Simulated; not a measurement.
CsGdS2:
```yaml
crystal:
  lattice:
    - [2.06711, 1.19345, 8.06770]
    - [-2.06711, 1.19345, 8.06770]
    - [0.00000, -2.38689, 8.06770]
  atoms:
    - { symbol: Cs, position: [0.00000, 0.00000, 0.00000] }
    - { symbol: Gd, position: [0.50000, 0.50000, 0.50000] }
    - { symbol: S, position: [0.22763, 0.22763, 0.22763] }
    - { symbol: S, position: [0.77237, 0.77237, 0.77237] }
```
The run is spin-polarised, in the one order tried: ferromagnetic.

Relaxed with r²SCAN. Signs of the starting moments, in the order of the atoms: 0 + 0 0.

### Question
Give charges, moments and volumes of the independent atoms from Bader basins, plane-wave PAW r²SCAN.

### Answer


| atom | Bader charge (e) | Bader moment (μB) | Bader volume (Å³) |
|---|---|---|---|
| Cs1 | +0.79 | 0.00 | 36.1 |
| Gd2 | +1.95 | 7.03 | 17.1 |
| S3 | -1.37 | -0.01 | 33.1 |

Space group R-3m. The workflow started from an entry of the Crystallography Open Database (COD, 293 K), which files this formula under 2 space groups. Its standing as an ambient phase is unchecked. The cell was relaxed with r²SCAN under the symmetry of its start; whether a distortion lowers the energy is not shown. Spin order of the final state: ferromagnetic, the only order run, not a proven ground state. The cell computed holds one magnetic atom, so no antiferromagnetic order was within reach. The 4f shell is in the valence, and the state reached may lie above the lowest one. Other orbital occupations within this spin state were not tried. No Hubbard U is applied. Scalar-relativistic: spin–orbit coupling is off unless named, which matters more the heavier the elements.

Potentials: the later of the program's two PAW sets.
